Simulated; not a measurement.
GaAs (rock salt, Fm-3m) at seven volumes, DFT-PBEsol with PAW potentials, scaled uniformly. One row is withheld.

```
V (Å³/atom)  P (GPa)
-----------  -------
16.974          9.62
17.534          5.85
18.094          2.68
18.653          0.01
19.213         -2.24
19.772         -4.12
20.332             ?
```

Task: Fit the shown pressures and predict the withheld one.

Result: P = (3/2)B₀(x^(7/2) − x^(5/2))[1 + (3/4)(B′ − 4)(x − 1)] with x = (V₀/V)^(2/3). Least squares on the six rows gives V₀ = 18.656 Å³/atom, B₀ = 81.4 GPa, B′ = 4.73. At V = 20.332, x = 0.9443 and P = -5.72 GPa. The run itself gave -5.73 GPa.

The start of the workflow was typed in or built on a structure type; neither database checked (COD, Materials Project) lists it. It is not the phase usual at ambient conditions (space group No. 216). Symmetry was held in the PBEsol relaxation; of distortions, only those at the zone centre were tested.

Potentials: the earlier of the program's two PAW sets. The files were generated under PBE; for other functionals the program regenerates the frozen cores, and for LDA and PBEsol the local potential too.
